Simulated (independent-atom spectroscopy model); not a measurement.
Model calculation of the refractive index n = 1 − δ + i β from Henke atomic scattering factors, independent atoms; the tables cover 30 eV to 30 keV.

The intended calculation: ErB₂Rh₃, density 10.767 g/cm³, photon energy 8047.8 eV.

Question: This was typed. What does the program do?

```yaml
formula: Er3B2Rh
density: 10.767   # g/cm3
photon_energy: 8047.8   # eV
```

Answer: It runs and returns δ = 2.543e-05, β = 1.757e-06. The atom counts were typed in reverse order, Er₃B₂Rh for ErB₂Rh₃. The sound input gives δ = 2.828e-05 and β = 2.084e-06.
